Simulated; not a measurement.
Input:

Input:
```yaml
crystal:
  lattice:
    - [3.6807193359, 0.0, 0.0]
    - [-1.840359668, 3.1875964491, 0.0]
    - [0.0, 0.0, 6.6616408502]
  atoms:
    - { symbol: Ti, position: [0.0, 0.0, 0.978634911] }
    - { symbol: Te, position: [0.6666666667, 0.3333333333, 0.2509953122] }
    - { symbol: Se, position: [0.3333333333, 0.6666666667, 0.7703797768] }
kpoints:
  mp_grid: { grid: [13, 13, 6] }
  band_path:
    path:
      - [[0.0, 0.0, 0.0], [0.5, 0.0, 0.0], [0.3333333333, 0.3333333333, 0.0], [0.0, 0.0, 0.0], [0.0, 0.0, 0.5], [0.5, 0.0, 0.5], [0.3333333333, 0.3333333333, 0.5], [0.0, 0.0, 0.5]]  # Γ-M-K-Γ-A-L-H-A
      - [[0.5, 0.0, 0.5], [0.5, 0.0, 0.0]]  # L-M
      - [[0.3333333333, 0.3333333333, 0.5], [0.3333333333, 0.3333333333, 0.0]]  # H-K
    npoints: 12
hamiltonian:
  xc: r2scan
  pseudopotentials: { kind: paw }
scf:
  n_extra_bands: 8
  convergence: { dr2_threshold: 0.0000000001 }
  occupations: { method: gaussian, width: 0.05 }
checkpoint: { write: metal.run }
output:
  forces: true
  stress: true
  eigenvalues: true
  cutoff_correction: 700 eV
  dos:
    e_range: [-15.0, 12.0]
    de: 0.05
    nscf_kmesh: { grid: [19, 19, 10] }
    projected: { site_lists: { cell: [Se, Te, Ti] } }
```

Output (shortened):

```
Pseudopotential: Ti, paw, valence charge 12
Pseudopotential: Te, paw, valence charge 16
Pseudopotential: Se, paw, valence charge 16
Functional definition: r2SCAN
Crystal: 3 atoms, lattice volume = 78.159 Å³
Basis set: ecut = 500 eV, 2005 PW (Γ), exchange–correlation on 108×108×200 points (64 copies of the dense FFT grid, shifted against one another)
Bands: 30, of which v1, the nominal top of the filled ones, is band 22 counted from 1 (21 counted from 0)
Symmetry: 6 space group operations
Space group: P3m1 (ITA 156), of the structure as read, at distance tolerance 4.3e-5 Å
k-points: 112 of 1014 (time reversal used)
SCF iter   1: F=—  HF=-14980.581164 eV  |F-HF|=—  |Δ(HF+E_count)|=         —  Δρ=2.14e-2  dr2=7.37e-1  dr2_τ=2.81e-2  ethr=1.77e-3  ⟨swp⟩=6.0  Hψ=15156  notcnv=0  defer=22
preconditioner: auto → LDOS
SCF iter   2: F=—  HF=-14980.762480 eV  |F-HF|=—  |Δ(HF+E_count)|=   1.81e-1  Δρ=3.59e-2  dr2=2.20e0  dr2_τ=8.21e-2  ethr=1.67e-3  ⟨swp⟩=3.6  Hψ=6794  notcnv=0  defer=343  recentre
SCF iter   3: F=—  HF=-14980.556780 eV  |F-HF|=—  |Δ(HF+E_count)|=   2.06e-1  Δρ=5.67e-3  dr2=5.88e-2  dr2_τ=3.60e-4  ethr=1.67e-3  ⟨swp⟩=2.7  Hψ=4335  notcnv=0  defer=343
SCF iter   4: F=—  HF=-14980.552247 eV  |F-HF|=—  |Δ(HF+E_count)|=   4.53e-3  Δρ=6.83e-4  dr2=3.74e-4  dr2_τ=2.33e-5  ethr=1.34e-4  ⟨swp⟩=2.0  Hψ=4258  notcnv=0  defer=341
SCF iter   5: F=—  HF=-14980.552335 eV  |F-HF|=—  |Δ(HF+E_count)|=   8.79e-5  Δρ=6.14e-4  dr2=5.85e-4  dr2_τ=1.18e-5  ethr=8.51e-7  ⟨swp⟩=2.1  Hψ=4638  notcnv=0  defer=341
SCF iter   6: F=—  HF=-14980.552275 eV  |F-HF|=—  |Δ(HF+E_count)|=   5.95e-5  Δρ=1.06e-4  dr2=1.15e-5  dr2_τ=3.74e-7  ethr=8.51e-7  ⟨swp⟩=1.8  Hψ=3273  notcnv=0  defer=341
SCF iter   7: F=—  HF=-14980.552272 eV  |F-HF|=—  |Δ(HF+E_count)|=   3.61e-6  Δρ=3.07e-5  dr2=1.03e-6  dr2_τ=2.56e-8  ethr=2.61e-8  ⟨swp⟩=2.0  Hψ=3476  notcnv=0  defer=341
SCF iter   8: F=—  HF=-14980.552276 eV  |F-HF|=—  |Δ(HF+E_count)|=   4.39e-6  Δρ=2.94e-6  dr2=3.12e-9  dr2_τ=2.60e-10  ethr=2.35e-9  ⟨swp⟩=1.5  Hψ=3306  notcnv=0  defer=341
SCF iter  11: F=-14980.552276 eV  HF=-14980.552276 eV  |F-HF|=1.82e-12  |Δ(HF+E_count)|=  1.82e-12  Δρ=6.01e-8  dr2=2.49e-12  dr2_τ=7.16e-14  ethr=1.00e-12  ⟨swp⟩=9.2  Hψ=14497  notcnv=0
SCF 1 converged in 11 iterations: F = -14980.552276 eV  dr2 = 2.49e-12
NSCF: frozen V_eff on 111 k-points
NSCF: frozen V_eff on 360 k-points
SCF converged after 11 iterations
Free energy (F): -14980.552276 eV
Harris-Foulkes:  -14980.552276 eV  (|F-HF|=1.82e-12)
Internal energy: -14980.550718 eV  (E = F + TS)
E sigma→0 (E₀):  -14980.551497 eV
Entropy (-TS):   -0.001558 eV (-0.519 meV/atom)
Estimated correction to a cutoff of 700 eV: -0.003330 eV
Fermi energy:    9.016178 eV
--- Per-component energies (eV) ---
  E_band       = -879.843024
  E_kinetic    = 571.132057
  E_local      = -5135.351634  (includes V_loc(G=0)·N_el)
  E_nonlocal   = -899.180957
  E_hartree    = 2638.485365
  E_xc         = -307.271374
  E_vxc        = -351.137082  (∫ρ·V_xc dr)
  E_paw        = -7667.454124  (= ΣΔE_a)
  E_vpaw       = -363.337689  (= ΣTr[D̂ρ^β])
  E_aug_tail   = -0.000159  (compensation charges beyond the density's cutoff)
  E_vtau       = 21.061653  (kinetic-family band-sum trace: ∫τ·v_τ [+ j·A + Jᵃ·Aᵃ] dr)
  E_ewald      = -4179.176520
  E_core_change = -1.733372  (= ΣΔE_core)
  E_smearing   = -0.001558  (= −TS)
  E_closure    =  0.000000  (closes the sum)
  Σ components = -14980.552276   (vs F -14980.552276, Δ=0.00e0)
  [band-id]    e_kinetic+e_local+e_nonlocal+2·e_hartree+e_vxc+e_vpaw+e_augmentation_tail+e_vtau = -879.843082   (vs E_band -879.843024, Δ=-5.81e-5)
--- Forces (eV/Å), atoms counted from 1 ---
  atom   1  Ti     0.00000000     0.00000000    -0.00116254
  atom   2  Te     0.00000000     0.00000000     0.00211161
  atom   3  Se     0.00000000     0.00000000    -0.00091317
  max |Σ_I F_I| component: 3.59e-5 eV/Å
--- Stress (GPa, compression-positive) ---
        0.003589       0.000000       0.000000
        0.000000       0.003589       0.000000
        0.000000       0.000000       0.007866
  P = ⅓ Tr σ = 0.0050 GPa (0.050 kbar)
--- Band table (eV; the first three rows and the last of 112) ---
  k-point 0: bands = ["-51.2616", "-39.4283", "-39.4283", "-39.4196", "-39.4196", "-39.4195", "-28.4083", "-28.4083", "-28.3524", "-28.3524", "-28.3293", "-26.4336", "-26.4336", "-26.4054", "-5.1907", "-3.1174", "3.6913", "6.2911", "6.2911", "8.2622", …
  k-point 1: bands = ["-51.2616", "-39.4283", "-39.4283", "-39.4196", "-39.4196", "-39.4195", "-28.4083", "-28.4083", "-28.3524", "-28.3524", "-28.3293", "-26.4336", "-26.4336", "-26.4054", "-5.1714", "-3.1649", "3.8923", "6.2956", "6.2956", "7.8080", …
  k-point 2: bands = ["-51.2616", "-39.4283", "-39.4283", "-39.4196", "-39.4196", "-39.4195", "-28.4083", "-28.4083", "-28.3524", "-28.3524", "-28.3293", "-26.4336", "-26.4336", "-26.4054", "-5.1308", "-3.2603", "4.4101", "6.3045", "6.3045", "6.9262", …
  k-point 111: bands = ["-51.2570", "-39.4281", "-39.4275", "-39.4194", "-39.4193", "-39.4188", "-28.4029", "-28.3981", "-28.3588", "-28.3564", "-28.3220", "-26.4810", "-26.4711", "-26.3819", "-4.1599", "-1.6676", "4.4142", "4.6041", "5.0102", "5.7519", …
```

Cost: about 2.5 core-minutes (a rough figure) on shared cores.

The first step of the workflow began from a Materials Project structure, measured or hypothetical; the Crystallography Open Database copy checked does not list it. Whether it is the stable phase at ambient conditions was not checked. The r²SCAN relaxation kept the symmetry of its start; whether a distortion lowers the energy is not shown. The run is not spin-polarised. A crystal of weakly bound layers computed without a dispersion correction: the cell and the soft elastic constants depend strongly on that. Spin–orbit coupling is left out wherever it is not named.

Potentials: the later of the program's two PAW sets.

The program is a plane-wave DFT code.
